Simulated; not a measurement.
PaAg2 (MoSi2-type structure)

Computed with an electronic-structure code (plane waves, PAW, 420 eV cutoff): PBE+U (U_eff = 3 eV on Pa 5f), scalar-relativistic, collinear spin, 6×6×6 k-mesh, Gaussian smearing of 0.05 eV; PAW files: the program's generated set soft_2.

```xyz
3
Lattice="-1.8136 1.8136 5.2125 1.8136 -1.8136 5.2125 1.8136 1.8136 -5.2125" Properties=species:S:1:pos:R:3 pbc="T T T"
Pa    0.0000    0.0000    0.0000
Ag    0.0000    0.0000    3.2715
Ag    0.0000    0.0000    7.1535
```

The start was a prototype's sites filled with these elements, not a measured cell.

Starting moments: Pa 1.1 μB on each such atom, all parallel.

Two runs on this cell, alike but for how the open shells were started and searched, both converged. The ends of their outputs, energies left out:

Run A:

```
Magnetization: 1.1819 μB (26.0910 up, 24.9090 down)
Absolute magnetization: 1.2041 μB (∫|ρ↑−ρ↓|, with the PAW one-centre terms)
Per-site moments (μB) at R_I (Å): [(1.03075, 1.32680), (0.00162, 1.19186), (0.00162, 1.19186)]
Entropy (-TS):   -0.002216 eV (-0.739 meV/atom)
Fermi energy:    16.155039 eV
--- Stress (GPa, compression-positive) ---
        0.420350       0.000000       0.000000
        0.000000       0.420350       0.000000
        0.000000       0.000000      -0.251737
  P = ⅓ Tr σ = 0.1963 GPa (1.963 kbar)
--- Löwdin populations: 3 sites ---
  site symbol       q [e]    m [muB]
     0     Pa     13.6391     1.2026
     1     Ag     18.5786    -0.0117
     2     Ag     18.5786    -0.0117
--- Occupation matrices: 1 shell (run DFT+U table (all-electron-ortho-atomic); ε = 6.14e-4) ---
  Pa0 f_5F up     Tr n = 1.1697  λ = 0.023 0.027 0.027 0.034 0.034 0.041 0.983  [z(x2-y2) 1.00 (T2u 1.00) B2u(1.00) | 2× xz2 0.35 (T2u 0.99) Eu(1.00) | 2× x(x2-3y2) 0.35 (T1u 0.99) Eu(1.00) | z3 1.00 (T1u 1.00) A2u(1.00) | xyz 1.00 (A2u 1.00) B1u(1.00)]
  Pa0 f_5F dn     Tr n = 0.1618  λ = 0.019 0.020 0.022 0.022 0.025 0.025 0.030  [xyz 1.00 (A2u 1.00) B1u(1.00) | z(x2-y2) 1.00 (T2u 1.00) B2u(1.00) | 2× x(x2-3y2) 0.30 (T1u 1.00) Eu(1.00) | 2× xz2 0.30 (T2u 1.00) Eu(1.00) | z3 1.00 (T1u 1.00) A2u(1.00)]
```

Run B:

```
Magnetization: 1.1967 μB (26.0983 up, 24.9017 down)
Absolute magnetization: 1.2280 μB (∫|ρ↑−ρ↓|, with the PAW one-centre terms)
Per-site moments (μB) at R_I (Å): [(1.03219, 1.32680), (0.00008, 1.19186), (0.00008, 1.19186)]
Entropy (-TS):   -0.001341 eV (-0.447 meV/atom)
Fermi energy:    16.181192 eV
--- Stress (GPa, compression-positive) ---
        0.137466       0.000000       0.000000
        0.000000       0.137466       0.000000
        0.000000       0.000000      -0.217208
  P = ⅓ Tr σ = 0.0192 GPa (0.192 kbar)
--- Löwdin populations: 3 sites ---
  site symbol       q [e]    m [muB]
     0     Pa     13.6379     1.2185
     1     Ag     18.5788    -0.0125
     2     Ag     18.5788    -0.0125
--- Occupation matrices: 1 shell (run DFT+U table (all-electron-ortho-atomic); ε = 7.42e-4) ---
  Pa0 f_5F up     Tr n = 1.1688  λ = 0.024 0.024 0.029 0.031 0.046 0.046 0.967  [2× xz2 0.50 (T2u 0.65) Eu(1.00) | xyz 1.00 (A2u 1.00) B1u(1.00) | z(x2-y2) 1.00 (T2u 1.00) B2u(1.00) | 2× x(x2-3y2) 0.50 (T1u 0.65) Eu(1.00) | z3 1.00 (T1u 1.00) A2u(1.00)]
  Pa0 f_5F dn     Tr n = 0.1613  λ = 0.019 0.021 0.021 0.021 0.024 0.028 0.028  [z3 1.00 (T1u 1.00) A2u(1.00) | 3× z(x2-y2) 0.33 (T2u 0.51) Eu(0.67) | xyz 1.00 (A2u 1.00) B1u(1.00) | 2× x(x2-3y2) 0.43 (T2u 0.74) Eu(1.00)]
```

Question: Which run ended in a state above the other, and by how much?

Answer: Run B, by 16.7 meV/atom. The Hubbard penalty (U/2) Σ λ(1 − λ), summed over the shells' natural occupations, is 0.58 eV in it and 0.53 eV in the other, beside a total difference of 0.05 eV a cell: fractional occupations explain most of it. In the program's symmetry labels (of the site's group or the nearest higher one, in the neighbours' frame), the partly filled channel of Pa holds 1.0 in T1u in the higher state and 1.0 in A2u in the lower.

Question: How was each started, and what does that suggest?

Answer: The higher one: from atoms, symmetry kept, no search for lower states. The lower one: carried from the relaxation. That state was reached by 1 of 2 converged starts: carried from the relaxation. Convergence alone doesn't show that the lowest state was found, so several starts are run and the lowest energy is kept.

λ are the eigenvalues of the shell's occupation matrix; the brackets give the leading real orbital and the representation of each set, with weights.

No spin–orbit coupling, a notable omission for heavy elements. Site moments are of spin, integrated over atomic spheres. Outside insulating oxides and halides a U of this size tends to overlocalise the f electrons and swell the cell by several per cent or more; the magnetism that it makes in a metal isn't a prediction either. The k-mesh is coarse, so small energy differences aren't converged.

Run times: 3 of the runs behind this (inputs of 3 atoms) needed 10 s to 2.5 min of wall time each, on 2 threads (processor not recorded). The program was a development build.
